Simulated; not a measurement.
The relaxed structure here is a generated cell of Sn: the first start was made by placing the elements on the sites of a structure type, and the end was not matched to a known phase here, so it may be hypothetical. Known forms of Sn include space group No. 141, 227.

The end point of a relaxation of Sn. Space group Im-3m (No. 229), bcc (W type). Level of theory: r2SCAN (plane waves to 500 eV, PAW, scalar-relativistic).

```cif
data_Sn
_chemical_formula_sum 'Sn1'
_space_group_name_H-M_alt 'P 1'
_space_group_IT_number 1
_cell_length_a 3.26725
_cell_length_b 3.26725
_cell_length_c 3.26725
_cell_angle_alpha 109.471
_cell_angle_beta 109.471
_cell_angle_gamma 109.471
loop_
_space_group_symop_operation_xyz
  'x, y, z'
loop_
_atom_site_label
_atom_site_type_symbol
_atom_site_fract_x
_atom_site_fract_y
_atom_site_fract_z
_atom_site_occupancy
Sn1 Sn 0.00000 0.00000 0.00000 1
```

| Quantity | Value |
|---|---|
| Volume per atom | 26.85 Å³ |
| Band gap | zero (metallic) |
| Density of states at the Fermi level | about 0.44 states/eV/atom (0.05 eV Fermi–Dirac broadening, 17×17×17 k-mesh) |
| Shortest distances | Sn–Sn 3.27 Å |
| k-mesh | 17×17×17 |

No spin polarisation in the result.

The run could not lose the symmetry of its start: the end is stationary, and may be a saddle point rather than a minimum.
